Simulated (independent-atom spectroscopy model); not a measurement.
**SiHg₄Se₆: ion backscattering**

Material: SiHg₄Se₆, density 6.938 g/cm³ (from a DFT-relaxed cell). Simulated ion backscattering from a thin film (Rutherford cross sections with L'Ecuyer screening, mean atomic weights, no energy loss or resonances); ideal resolution, and atoms about as light as the ion give no peak.

Conditions: 2 MeV ⁴He ions, scattering angle 170°.

```tsv
energy (keV)	assignment	relative intensity	kinematic factor	cross section (b/sr)
1131	Si	0.75	0.5657	0.247
1635	Se	27.3	0.8176	1.50
1848	Hg	100.0	0.9238	8.27
```
